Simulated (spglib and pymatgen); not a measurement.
SnF4 in I4/mmm

Space group I4/mmm (No. 139); a = b = 4.078 Å, c = 7.769 Å, α = β = γ = 90.00°

| atom | site | symmetry | x | y | z |
|---|---|---|---|---|---|
| Sn | 2a | 4/mmm | 0.0000 | 0.0000 | 0.0000 |
| F | 4e | 4mm | 0.0000 | 0.0000 | 0.2444 |
| F | 4c | mmm. | 0.0000 | 0.5000 | 0.0000 |

### Question
Decompose the zone-centre vibrations into irreducible representations and say which are IR or Raman active.

### Answer
Point group 4/mmm, 5 atoms in the primitive cell, 15 modes. Γ = A1g + Eg + 3A2u + B2u + 4Eu. Acoustic: A2u + Eu. IR active: 2A2u + 3Eu. Raman active: A1g + Eg. Silent: B2u. (Labels as in phonopy's character tables, standard setting.)

### Question
Can this crystal be polar, piezoelectric or chiral, and how many independent tensor components has it?

### Answer
```
Item                                                                                    Value
------------------------  -------------------------------------------------------------------
Point group                                                                             4/mmm
Centre of inversion                                                                       yes
Chiral (Sohncke) group                                                                     no
Spontaneous polarisation                                                            forbidden
Dielectric tensor                                       2 independent; non-zero ε11, ε22, ε33
Piezoelectric tensor                                                                 all zero
Elastic tensor            6 independent; non-zero C11, C12, C13, C22, C23, C33, C44, C55, C66
```

(Cartesian frame: a along x, b in the xy plane; Voigt indices.)

Structure: Materials Project mp-2706, relaxed with DFT. Worked out with spglib and pymatgen to 0.01 Å.
